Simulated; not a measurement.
A run. Input:

Input:
```yaml
crystal:
  lattice:
    - [-3.3505, 3.3505, 3.3505]
    - [3.3505, -3.3505, 3.3505]
    - [3.3505, 3.3505, -3.3505]
  atoms:
    - { symbol: Hf, position: [0.25, 0.625, 0.375] }
    - { symbol: Hf, position: [0.375, 0.25, 0.625] }
    - { symbol: Hf, position: [0.75, 0.875, 0.125] }
    - { symbol: Hf, position: [0.125, 0.75, 0.875] }
    - { symbol: Hf, position: [0.625, 0.375, 0.25] }
    - { symbol: Hf, position: [0.875, 0.125, 0.75] }
    - { symbol: N, position: [0.126, 0.126, 0.126] }
    - { symbol: N, position: [0.874, 0.5, 0.0] }
    - { symbol: N, position: [0.5, 0.0, 0.374] }
    - { symbol: N, position: [0.0, 0.874, 0.5] }
    - { symbol: N, position: [0.374, 0.5, 0.0] }
    - { symbol: N, position: [0.626, 0.626, 0.626] }
    - { symbol: N, position: [0.0, 0.374, 0.5] }
    - { symbol: N, position: [0.5, 0.0, 0.874] }
kpoints:
  mp_grid: { grid: [5, 5, 5] }
basis: { xc_grid: 2 }
hamiltonian:
  xc: pbesol
  pseudopotentials: { kind: paw }
scf:
  occupations: { method: gaussian, width: 0.05 }
relax:
  f_tol: 0.02
  max_steps: 150
  cell: {}
output: { eigenvalues: true }
```

Output (shortened):

```
Pseudopotential: Hf, paw, valence charge 26
Pseudopotential: N, paw, valence charge 5
Functional definition: PBEsol
Crystal: 14 atoms, lattice volume = 150.449 Å³
Basis set: ecut = 420 eV, 2899 PW (Γ), exchange–correlation on 80×80×80 points (8 copies of the dense FFT grid, shifted against one another)
Bands: 118, of which v1, the nominal top of the filled ones, is band 98 counted from 1 (97 counted from 0)
Symmetry: 24 space group operations
Space group: I-43d (ITA 220), of the structure as read, at distance tolerance 5.3e-5 Å
k-points: 10 of 125 (time reversal used)
SCF 1 converged in 7 iterations: F = -96639.790008 eV  dr2 = 2.34e-8
relax step   1: F+E_penalty+E_count = -96639.79000799 eV  Δ(F+E_penalty+E_count) = +0.000e0 eV  max|allowed force component| = 1.630e-1 eV/Å  Δτ_max = 0.0000 Å  P = -2.117 GPa  Ω = 150.449 Å³  (7 SCF iters, dr2 threshold 1.00e-7 eV, accepted)
Crystal: 14 atoms, lattice volume = 147.454 Å³
SCF 2 converged in 6 iterations: F = -96639.865502 eV  dr2 = 2.23e-7
relax step   2: F+E_penalty+E_count = -96639.86550211 eV  Δ(F+E_penalty+E_count) = -7.549e-2 eV  max|allowed force component| = 1.588e-1 eV/Å  Δτ_max = 0.0280 Å  P = +2.056 GPa  Ω = 147.454 Å³  energy of the carried Pulay correction = +1.136e-2 eV  (6 SCF …
Crystal: 14 atoms, lattice volume = 146.673 Å³
SCF 3 converged in 6 iterations: F = -96639.912064 eV  dr2 = 1.16e-7
relax step   3: F+E_penalty+E_count = -96639.91206444 eV  Δ(F+E_penalty+E_count) = -4.656e-2 eV  max|allowed force component| = 6.334e-2 eV/Å  Δτ_max = 0.0343 Å  P = +1.779 GPa  Ω = 146.673 Å³  energy of the carried Pulay correction = +1.436e-2 eV  (6 SCF …
Crystal: 14 atoms, lattice volume = 147.178 Å³
SCF 4 converged in 5 iterations: F = -96639.919508 eV  dr2 = 8.81e-7
relax step   4: F+E_penalty+E_count = -96639.91950817 eV  Δ(F+E_penalty+E_count) = -7.444e-3 eV  max|allowed force component| = 1.034e-3 eV/Å  Δτ_max = 0.0155 Å  P = +0.003 GPa  Ω = 147.178 Å³  energy of the carried Pulay correction = +1.242e-2 eV  (5 SCF …
Crystal: 14 atoms, lattice volume = 147.178 Å³
SCF 5 converged in 7 iterations: F = -96639.907940 eV  dr2 = 1.65e-11
relax step   5: F+E_penalty+E_count = -96639.90794020 eV  Δ(F+E_penalty+E_count) = +1.157e-2 eV  max|allowed force component| = 6.516e-4 eV/Å  Δτ_max = 0.0000 Å  P = -0.118 GPa  Ω = 147.178 Å³  stress off target by 1.18e-1 GPa  SCF on the basis re-selected at …
Crystal: 14 atoms, lattice volume = 147.108 Å³
SCF 6 converged in 5 iterations: F = -96639.908229 eV  dr2 = 1.40e-9
relax step   6: F+E_penalty+E_count = -96639.90822877 eV  Δ(F+E_penalty+E_count) = -2.886e-4 eV  max|allowed force component| = 2.165e-4 eV/Å  Δτ_max = 0.0003 Å  P = +0.008 GPa  Ω = 147.108 Å³  energy of the carried Pulay correction = +2.664e-4 eV  (5 SCF …
Crystal: 14 atoms, lattice volume = 147.108 Å³
SCF 7 converged in 4 iterations: F = -96639.908229 eV  dr2 = 2.78e-11
relax step   7: F+E_penalty+E_count = -96639.90822877 eV  Δ(F+E_penalty+E_count) = -5.530e-10 eV  max|allowed force component| = 2.167e-4 eV/Å  Δτ_max = 0.0000 Å  P = +0.007 GPa  Ω = 147.108 Å³  stress off target by 6.67e-3 GPa  SCF on the basis re-selected …
SCF converged after 4 iterations
Stability not checked: this state was not tested for a lower state beside it, because too few of the mixer's solves of this state at the end of the SCF gave a …
Free energy (F): -96639.908229 eV
Harris-Foulkes:  -96639.908229 eV  (|F-HF|=2.91e-11)
Internal energy: -96639.908229 eV  (E = F + TS)
E sigma→0 (E₀):  -96639.908229 eV
Fermi energy:    22.116315 eV
--- Per-component energies (eV) ---
  E_band       = 1088.798521
  E_kinetic    = 3591.243687
  E_local      = -28714.833130  (includes V_loc(G=0)·N_el)
  E_nonlocal   = -7061.065876
  E_hartree    = 13560.762239
  E_xc         = -2271.936262
  E_vxc        = -2217.177316  (∫ρ·V_xc dr)
  E_paw        = -41821.734793  (= ΣΔE_a)
  E_vpaw       = 8369.105847  (= ΣTr[D̂ρ^β])
  E_aug_tail   = 0.000738  (compensation charges beyond the density's cutoff)
  E_ewald      = -33930.076172
  E_core_change = 7.731340  (= ΣΔE_core)
  E_smearing   =  0.000000  (= −TS)
  E_closure    = 0.000000  (closes the sum)
  Σ components = -96639.908229   (vs F -96639.908229, Δ=0.00e0)
--- Forces (eV/Å), atoms counted from 1 ---
  atom   1  Hf     0.00000000     0.00000000     0.00000000
  atom   2  Hf     0.00000000     0.00000000     0.00000000
  atom   3  Hf     0.00000000     0.00000000     0.00000000
  atom   4  Hf     0.00000000     0.00000000     0.00000000
  atom   5  Hf     0.00000000     0.00000000     0.00000000
  atom   6  Hf     0.00000000     0.00000000     0.00000000
  atom   7  N     -0.00021668    -0.00021668    -0.00021668
  atom   8  N     -0.00021668     0.00021668     0.00021668
  atom   9  N      0.00021668     0.00021668    -0.00021668
  atom  10  N      0.00021668    -0.00021668     0.00021668
  atom  11  N     -0.00021668     0.00021668     0.00021668
  atom  12  N     -0.00021668    -0.00021668    -0.00021668
  atom  13  N      0.00021668    -0.00021668     0.00021668
  atom  14  N      0.00021668     0.00021668    -0.00021668
  max |Σ_I F_I| component: 3.44e-17 eV/Å
--- Stress (GPa, compression-positive) ---
        0.006666       0.000000       0.000000
        0.000000       0.006666       0.000000
        0.000000       0.000000       0.006666
  P = ⅓ Tr σ = 0.0067 GPa (0.067 kbar)
--- Band table (eV; the first three rows and the last of 10) ---
  k-point 0: bands = ["-39.7898", "-39.7274", "-39.7274", "-39.7274", "-39.7045", "-39.7045", "-8.9643", "-8.9643", "-8.9643", "-8.8744", "-8.8744", "-8.8744", "-8.8433", "-8.4577", "-8.4577", "-8.4577", "-8.4171", "-8.4171", "-8.2059", "-8.2059", "-8.2059", …
  k-point 1: bands = ["-39.7830", "-39.7313", "-39.7282", "-39.7280", "-39.7061", "-39.7046", "-8.9961", "-8.9867", "-8.9300", "-8.9188", "-8.8030", "-8.7883", "-8.7449", "-8.5777", "-8.5075", "-8.4536", "-8.3575", "-8.3289", "-8.2961", "-8.2556", "-8.2497", …
  k-point 2: bands = ["-39.7657", "-39.7453", "-39.7292", "-39.7290", "-39.7067", "-39.7054", "-9.0005", "-8.9969", "-8.8864", "-8.8421", "-8.8015", "-8.6820", "-8.6020", "-8.5994", "-8.5429", "-8.5423", "-8.4294", "-8.3401", "-8.3368", "-8.3111", "-8.2871", …
  k-point 9: bands = ["-39.7460", "-39.7337", "-39.7300", "-39.7300", "-39.7244", "-39.7173", "-8.8884", "-8.8728", "-8.8728", "-8.8536", "-8.7407", "-8.6932", "-8.6470", "-8.6470", "-8.4577", "-8.4348", "-8.4348", "-8.4187", "-8.3684", "-8.3684", "-8.3052", …
--- Relaxed structure (5 steps of the walk, 5 accepted, 2 SCFs on fresh bases) ---
  F+E_penalty+E_count = -96639.90822877 eV   max|allowed force component| = 2.167e-4 eV/Å   (the final SCF, on the basis selected at the relaxed cell)
  cell:  # Å, volume = 147.1081 Å³
    - [-3.32551474263065, 3.32551474263065, 3.32551474263065]
    - [3.32551474263065, -3.32551474263065, 3.32551474263065]
    - [3.32551474263065, 3.32551474263065, -3.32551474263065]
  atoms:
    - { symbol: Hf, position: [0.25000000000000006, 0.6249999999999999, 0.37499999999999994] }
    - { symbol: Hf, position: [0.375, 0.24999999999999997, 0.625] }
    - { symbol: Hf, position: [0.7500000000000001, 0.8750000000000001, 0.12500000000000003] }
    - { symbol: Hf, position: [0.12500000000000003, 0.75, 0.875] }
    - { symbol: Hf, position: [0.6249999999999999, 0.3749999999999999, 0.25] }
    - { symbol: Hf, position: [0.875, 0.12500000000000003, 0.75] }
    - { symbol: N, position: [0.13945938228753524, 0.13945938228753524, 0.13945938228753524] }
    - { symbol: N, position: [0.8605406177124648, 0.5, 0.0] }
    - { symbol: N, position: [0.5000000000000001, 0.0, 0.3605406177124649] }
    - { symbol: N, position: [0.0, 0.8605406177124648, 0.5] }
    - { symbol: N, position: [0.3605406177124649, 0.5000000000000001, 0.0] }
    - { symbol: N, position: [0.6394593822875351, 0.6394593822875351, 0.6394593822875351] }
    - { symbol: N, position: [0.0, 0.3605406177124649, 0.5000000000000001] }
    - { symbol: N, position: [0.5, 0.0, 0.8605406177124648] }
```

Cost: around 110 core-seconds (rough) on shared cores.

Symmetry was held in the PBEsol relaxation. The run is not spin-polarised. Scalar-relativistic: spin–orbit coupling is off unless named, which matters more the heavier the elements.

Potentials: the later of the program's two PAW sets.

The program is a plane-wave DFT code.
